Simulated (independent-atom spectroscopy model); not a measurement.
Peak areas are calculated for a homogeneous solid (computed cross sections, dipole angular factors, TPP-2M paths, tabulated binding energies of the elements, no chemical shifts). The TPP-2M gap parameter is set to 0, which shortens the paths if the solid is an insulator. Listed are full shells bound by more than 14 eV, with kinetic energy above 150 eV and area above 1 % of the strongest (a doublet is listed only if both partners pass the cuts on binding and kinetic energy, and then whole if its stronger partner passes 1 %); Auger lines and the 2s levels of N, O and F are left out, and shallow levels are bands in real solids. Conditions: photon energy 1486.7 eV, 60° between source and analyser; density 7.994 g/cm³.

Problem. Every element of the compound shows at least one peak. Which elements are present, and in what ratio?

| binding energy (eV) | relative intensity |
| --- | --- |
| 17.0 | 2.1 |
| 19.8 | 1.1 |
| 32.1 | 15.8 |
| 33.3 | 11.0 |
| 37.8 | 1.1 |
| 58.3 | 5.9 |
| 63.7 | 3.0 |
| 95.6 | 24.3 |
| 97.0 | 2.8 |
| 109.0 | 28.9 |
| 153.2 | 7.1 |
| 206.5 | 12.1 |
| 223.2 | 5.8 |
| 291.0 | 4.8 |
| 368.3 | 36.7 |
| 374.0 | 25.3 |
| 528.2 | 100.0 |
| 537.5 | 68.7 |
| 573.0 | 25.1 |
| 603.8 | 12.2 |
| 719.0 | 8.3 |
| 766.4 | 51.0 |
| 812.7 | 23.5 |
| 883.8 | 65.5 |
| 902.4 | 44.2 |
| 940.0 | 14.9 |
| 1187.0 | 17.9 |
| 1274.0 | 6.5 |

In this model the signal per atom, relative to the largest, is 1.00 for the peak at 883.8, 0.763 for the peak at 528.2, 0.561 for the peak at 368.3.

Solution. CeAgSb₂. Assignments: 17.0 Ce 5p3/2, 19.8 Ce 5p1/2, 32.1 Sb 4d5/2, 33.3 Sb 4d3/2, 37.8 Ce 5s, 58.3 Ag 4p3/2, 63.7 Ag 4p1/2, 95.6 Sb 4p, 97.0 Ag 4s, 109.0 Ce 4d, 153.2 Sb 4s, 206.5 Ce 4p3/2, 223.2 Ce 4p1/2, 291.0 Ce 4s, 368.3 Ag 3d5/2, 374.0 Ag 3d3/2, 528.2 Sb 3d5/2, 537.5 Sb 3d3/2, 573.0 Ag 3p3/2, 603.8 Ag 3p1/2, 719.0 Ag 3s, 766.4 Sb 3p3/2, 812.7 Sb 3p1/2, 883.8 Ce 3d5/2, 902.4 Ce 3d3/2, 940.0 Sb 3s, 1187.0 Ce 3p3/2, 1274.0 Ce 3p1/2. Intensity over signal per atom gives Ce 65.5/1.00 ≈ 65, Sb 100.0/0.763 ≈ 130, Ag 36.7/0.561 ≈ 65, in the ratio 1 : 2 : 1.
